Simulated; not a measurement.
A run. Input:

Input:
```yaml
crystal:
  lattice:
    - [3.9200854534, 2.1483011148, 0.0]
    - [-3.9200854534, 2.1483011148, 0.0]
    - [-0.1760628338, 0.0, 5.3701858204]
  atoms:
    - { symbol: Te, position: [0.2574892428, 0.2574892428, 0.5] }
    - { symbol: Se, position: [0.7573588651, 0.9851518921, 0.83788856] }
    - { symbol: Se, position: [0.9851518921, 0.7573588651, 0.16211144] }
kpoints:
  mp_grid: { grid: [7, 7, 5] }
basis: { xc_grid: 2 }
hamiltonian:
  xc: pbe
  pseudopotentials: { kind: paw }
scf:
  occupations: { method: gaussian, width: 0.01 }
relax:
  f_tol: 0.01
  max_steps: 60
  cell: { stress_tol: 0.008 }
output: { eigenvalues: true }
```

Output (shortened):

```
Pseudopotential: Te, paw, valence charge 16
Pseudopotential: Se, paw, valence charge 16
Functional definition: PBE
Crystal: 3 atoms, lattice volume = 90.450 Å³
Basis set: ecut = 420 eV, 1773 PW (Γ), exchange–correlation on 60×60×72 points (8 copies of the dense FFT grid, shifted against one another)
Bands: 29, of which v1, the nominal top of the filled ones, is band 24 counted from 1 (23 counted from 0)
Symmetry: 2 space group operations
Space group: C2 (ITA 5), of the structure as read, at distance tolerance 4.5e-5 Å
k-points: 72 of 245 (time reversal used)
SCF 1 converged in 7 iterations: F = -17918.145847 eV  dr2 = 1.89e-8
relax step   1: F+E_penalty+E_count = -17918.14584727 eV  Δ(F+E_penalty+E_count) = +0.000e0 eV  max|allowed force component| = 3.624e-3 eV/Å  Δτ_max = 0.0000 Å  P = -0.007 GPa  Ω = 90.450 Å³  (7 SCF iters, dr2 threshold 1.00e-7 eV, accepted)
Crystal: 3 atoms, lattice volume = 90.385 Å³
Basis set: ecut = 420 eV, 1769 PW (Γ), exchange–correlation on 60×60×72 points (8 copies of the dense FFT grid, shifted against one another)
SCF 2 converged in 5 iterations: F = -17918.145861 eV  dr2 = 1.23e-10
relax step   2: F+E_penalty+E_count = -17918.14586066 eV  Δ(F+E_penalty+E_count) = -1.339e-5 eV  max|allowed force component| = 3.273e-3 eV/Å  Δτ_max = 0.0012 Å  P = +0.008 GPa  Ω = 90.385 Å³  energy of the carried Pulay correction = +5.761e-6 eV  (5 SCF …
Crystal: 3 atoms, lattice volume = 90.378 Å³
SCF 3 converged in 5 iterations: F = -17918.145864 eV  dr2 = 9.45e-10
relax step   3: F+E_penalty+E_count = -17918.14586367 eV  Δ(F+E_penalty+E_count) = -3.011e-6 eV  max|allowed force component| = 4.821e-3 eV/Å  Δτ_max = 0.0013 Å  P = -0.013 GPa  Ω = 90.378 Å³  energy of the carried Pulay correction = +6.032e-6 eV  (5 SCF …
Crystal: 3 atoms, lattice volume = 90.361 Å³
SCF 4 converged in 4 iterations: F = -17918.145870 eV  dr2 = 8.54e-10
relax step   4: F+E_penalty+E_count = -17918.14586965 eV  Δ(F+E_penalty+E_count) = -5.980e-6 eV  max|allowed force component| = 1.471e-3 eV/Å  Δτ_max = 0.0002 Å  P = -0.001 GPa  Ω = 90.361 Å³  energy of the carried Pulay correction = +7.382e-6 eV  (4 SCF …
Crystal: 3 atoms, lattice volume = 90.344 Å³
SCF 5 converged in 5 iterations: F = -17918.145874 eV  dr2 = 2.02e-10
relax step   5: F+E_penalty+E_count = -17918.14587392 eV  Δ(F+E_penalty+E_count) = -4.274e-6 eV  max|allowed force component| = 7.358e-4 eV/Å  Δτ_max = 0.0004 Å  P = +0.003 GPa  Ω = 90.344 Å³  energy of the carried Pulay correction = +8.619e-6 eV  (5 SCF …
Crystal: 3 atoms, lattice volume = 90.325 Å³
SCF 6 converged in 8 iterations: F = -17918.145877 eV  dr2 = 7.77e-14
relax step   6: F+E_penalty+E_count = -17918.14587670 eV  Δ(F+E_penalty+E_count) = -2.774e-6 eV  max|allowed force component| = 9.174e-4 eV/Å  Δτ_max = 0.0003 Å  P = +0.004 GPa  Ω = 90.325 Å³  energy of the carried Pulay correction = +1.011e-5 eV  (8 SCF iters, accepted)
Crystal: 3 atoms, lattice volume = 90.325 Å³
SCF 7 converged in 7 iterations: F = -17918.145866 eV  dr2 = 2.46e-13
relax step   7: F+E_penalty+E_count = -17918.14586649 eV  Δ(F+E_penalty+E_count) = +1.020e-5 eV  max|allowed force component| = 9.164e-4 eV/Å  Δτ_max = 0.0000 Å  P = +0.004 GPa  Ω = 90.325 Å³  stress off target by 7.00e-3 GPa  SCF on the basis re-selected at …
SCF converged after 7 iterations
Stability not checked: this state was not tested for a lower state beside it, because too few of the mixer's solves of this state at the end of the SCF gave a …
Free energy (F): -17918.145866 eV
Harris-Foulkes:  -17918.145866 eV  (|F-HF|=7.28e-12)
Internal energy: -17918.145866 eV  (E = F + TS)
E sigma→0 (E₀):  -17918.145866 eV
Fermi energy:    7.603531 eV
--- Per-component energies (eV) ---
  E_band       = -1090.571810
  E_kinetic    = 413.301770
  E_local      = -6459.076890  (includes V_loc(G=0)·N_el)
  E_nonlocal   = -1499.718946
  E_hartree    = 3348.292480
  E_xc         = -330.767329
  E_vxc        = -297.743103  (∫ρ·V_xc dr)
  E_paw        = -8485.703537  (= ΣΔE_a)
  E_vpaw       = 56.081752  (= ΣTr[D̂ρ^β])
  E_aug_tail   = -0.001374  (compensation charges beyond the density's cutoff)
  E_ewald      = -4904.472041
  E_smearing   =  0.000000  (= −TS)
  E_closure    =  0.000000  (closes the sum)
  Σ components = -17918.145866   (vs F -17918.145866, Δ=0.00e0)
--- Forces (eV/Å), atoms counted from 1 ---
  atom   1  Te     0.00000000     0.00051264     0.00000000
  atom   2  Se    -0.00091636    -0.00025638    -0.00011375
  atom   3  Se     0.00091636    -0.00025638     0.00011375
  max |Σ_I F_I| component: 1.13e-7 eV/Å
--- Stress (GPa, compression-positive) ---
        0.003514       0.000000       0.002905
        0.000000       0.003221       0.000000
        0.002905       0.000000       0.004575
  P = ⅓ Tr σ = 0.0038 GPa (0.038 kbar)
--- Band table (eV; the first three rows and the last of 72) ---
  k-point 0: bands = ["-40.9018", "-40.8757", "-40.8719", "-40.8546", "-40.7320", "-40.7284", "-40.6745", "-40.6734", "-40.6455", "-40.6382", "-30.0421", "-30.0397", "-29.8302", "-29.7991", "-29.7393", "-7.6178", "-4.4881", "-3.1831", "3.6784", "3.9700", …
  k-point 1: bands = ["-40.9018", "-40.8757", "-40.8719", "-40.8546", "-40.7320", "-40.7284", "-40.6745", "-40.6734", "-40.6455", "-40.6382", "-30.0421", "-30.0397", "-29.8302", "-29.7991", "-29.7393", "-7.4794", "-5.1234", "-2.5596", "3.4020", "3.9972", …
  k-point 2: bands = ["-40.9018", "-40.8757", "-40.8719", "-40.8546", "-40.7320", "-40.7284", "-40.6745", "-40.6734", "-40.6455", "-40.6382", "-30.0421", "-30.0397", "-29.8302", "-29.7991", "-29.7393", "-7.1383", "-5.9194", "-1.8746", "3.0322", "4.1932", …
  k-point 71: bands = ["-40.9016", "-40.8756", "-40.8719", "-40.8547", "-40.7320", "-40.7284", "-40.6748", "-40.6732", "-40.6463", "-40.6374", "-30.0420", "-30.0398", "-29.8299", "-29.7986", "-29.7394", "-7.0043", "-5.1255", "-2.9607", "2.2095", "2.8018", …
--- Relaxed structure (6 steps of the walk, 6 accepted, 1 SCFs on fresh bases) ---
  F+E_penalty+E_count = -17918.14586649 eV   max|allowed force component| = 9.164e-4 eV/Å   (the final SCF, on the basis selected at the relaxed cell)
  cell:  # Å, volume = 90.3254 Å³
    - [3.910510065440181, 2.1501933782441194, 0.0004453374897366217]
    - [-3.910510065440181, 2.1501933782441194, -0.0004453374897366215]
    - [-0.1750226995835176, 2.1386944762638292e-19, 5.3711490027646365]
  atoms:
    - { symbol: Te, position: [0.25709903781136423, 0.25709903781136423, 0.49999999999999994] }
    - { symbol: Se, position: [0.75721672179142, 0.9856842403972154, 0.8377777437606959] }
    - { symbol: Se, position: [0.9856842403972154, 0.75721672179142, 0.16222225623930409] }
```

Cost: very roughly 100 core-seconds on shared cores.

The first step of the workflow began from a Materials Project structure, measured or hypothetical; the Crystallography Open Database copy checked does not list it. Whether it is the stable phase at ambient conditions was not checked. Symmetry was held in the PBE relaxation; whether a distortion lowers the energy is not shown. A crystal of weakly bound chains computed without a dispersion correction: the cell and the soft elastic constants depend strongly on that. Spin–orbit coupling is left out wherever it is not named.

Potentials: the later of the program's two PAW sets.

The program is a plane-wave DFT code.
